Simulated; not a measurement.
In DFT-r²SCAN with PAW potentials, Ta$_{2}$Si in the tetragonal phase (I4/mcm; Ta on 8h, Si on 4a) relaxes to a = 6.168 Å, c = 5.050 Å. Against the elements it lies at -0.61 eV/atom, with no fitted shifts.

Electronic character: metallic (no gap).

The bulk modulus is 228 GPa. Bader charges are Ta +0.69, Si -1.37 e.

The workflow started from a Materials Project entry (that database holds measured and hypothetical structures alike); the Crystallography Open Database copy checked does not list it. Whether it is the stable phase at ambient conditions was not checked. Symmetry was held in the r²SCAN relaxation; its stability against distortions is not shown here. The run is not spin-polarised. The references are the lowest solids computed at this level, not always the standard phases. Scalar-relativistic: spin–orbit coupling is off unless named, which matters more the heavier the elements.

Potentials: the later of the program's two PAW sets.
